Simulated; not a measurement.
SiGe:
```xyz
4
Lattice="1.9605 1.1319 6.3918 -1.9605 1.1319 6.3918 0.0000 -2.2637 6.3918" Properties=species:S:1:pos:R:3 pbc="T T T"
Si     0.0000     0.0000    18.0028
Si     0.0000     0.0000     1.1725
Ge     0.0000     0.0000     8.3590
Ge     0.0000     0.0000    10.8162
```

PBEsol in a plane-wave PAW code gives a gap of 0.33 eV without spin–orbit coupling, maximum at Γ, minimum at F.

Task: What happens when spin–orbit coupling is switched on?

Result: The gap shrinks by 0.06 eV, to 0.27 eV; maximum at Γ, minimum at F.

Task: Give the electron effective mass with spin–orbit coupling.

Result: 0.11, 0.19, 0.90 mₑ (principal values).

Task: Give the hole effective mass with spin–orbit coupling.

Result: 0.11, 0.11, 0.58 mₑ (principal values).

Space group R-3m. The start of the workflow was typed in or built on a structure type; neither database checked (COD, Materials Project) lists it. Whether it is the stable phase at ambient conditions was not checked. The PBEsol relaxation kept the symmetry of its start; of distortions, only those at the zone centre were tested.

Potentials: the earlier of the program's two PAW sets. The files were generated under PBE; for other functionals the program regenerates the frozen cores, and for LDA and PBEsol the local potential too.
